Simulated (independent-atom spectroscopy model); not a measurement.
Simulated: angle-resolved photoelectron peak ratio of a uniform film on a substrate, with effective attenuation lengths from TPP-2M inelastic mean free paths (nominal band gaps) corrected for elastic scattering by the single-scattering albedo, Dirac-Hartree-Slater cross sections, magic-angle geometry in the dipole approximation. Angles are from the surface normal. Film In (6.71 g/cm³) on Si (2.33 g/cm³), photon energy 1486.7 eV, peaks In 3d5/2 (film) and Si 2s (substrate).

Attenuation lengths: 2.03 nm for the film peak in the film, 2.52 nm for the substrate peak in the film and 2.75 nm in the substrate.

Task: The model is R = R∞·[1 − exp(−d/(L_f cos θ))]/exp(−d/(L_s cos θ)), with L_f and L_s the lengths of the film and substrate peaks in the film, and R∞ = 7.141 the ratio of the two bulk signals. How thick is the film?

```
emission angle (°)  film/substrate ratio
                 0                  3.84
                10                  3.91
                20                  4.13
                30                  4.54
                40                  5.27
                45                  5.81
                50                  6.55
                55                  7.58
```

Result: d = 0.94 nm. At normal emission 1 − exp(−d/L_f) = 0.370 and exp(−d/L_s) = 0.688, which gives R ≈ 3.84.
